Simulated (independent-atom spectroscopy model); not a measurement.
Model calculation of the specular X-ray reflectivity by Parratt recursion with Névot-Croce roughness and Henke factors; no beam divergence or background; θ is the grazing angle of incidence, not 2θ. Photon energy 8047.8 eV (λ = 1.5406 Å).

Q: A film of Pd lies on Al₂O₃ (density 3.95 g/cm³, roughness 0.34 nm). What thickness, density and surface roughness give this curve?

(θ (°), log₁₀ R): (0.090, -0.02), (0.130, -0.03), (0.170, -0.03), (0.210, -0.04), (0.250, -0.06), (0.290, -0.07), (0.330, -0.09), (0.370, -0.12), (0.410, -0.19), (0.450, -0.44), (0.490, -0.92), (0.530, -1.05), (0.570, -1.83), (0.610, -1.45), (0.650, -1.67), (0.690, -2.65), (0.730, -2.09), (0.770, -2.01), (0.810, -2.62), (0.850, -3.27), (0.890, -2.49), (0.930, -2.55), (0.970, -3.35), (1.010, -3.65), (1.050, -2.92), (1.090, -3.00), (1.130, -3.75), (1.170, -4.07), (1.210, -3.35), (1.250, -3.37), (1.290, -3.92), (1.330, -4.36), (1.370, -3.76), (1.410, -3.70), (1.450, -4.06), (1.490, -4.47), (1.530, -4.13), (1.570, -4.02), (1.610, -4.22), (1.650, -4.53), (1.690, -4.43), (1.730, -4.31), (1.770, -4.42), (1.810, -4.63), (1.850, -4.66), (1.890, -4.59), (1.930, -4.63), (1.970, -4.77), (2.010, -4.85), (2.050, -4.83)

A: The curve was made with thickness 24.9 nm, density 10.76 g/cm³ and roughness 0.98 nm. In a fit the fringe spacing fixes the thickness, the fringe contrast, and the critical angle where the film's is the higher one, the density, and the decay at high angle the roughness. Three successive clear minima on this grid, from 1.49° to 1.85°, give λ/(2Δsin θ) ≈ 25 nm without a refraction correction.
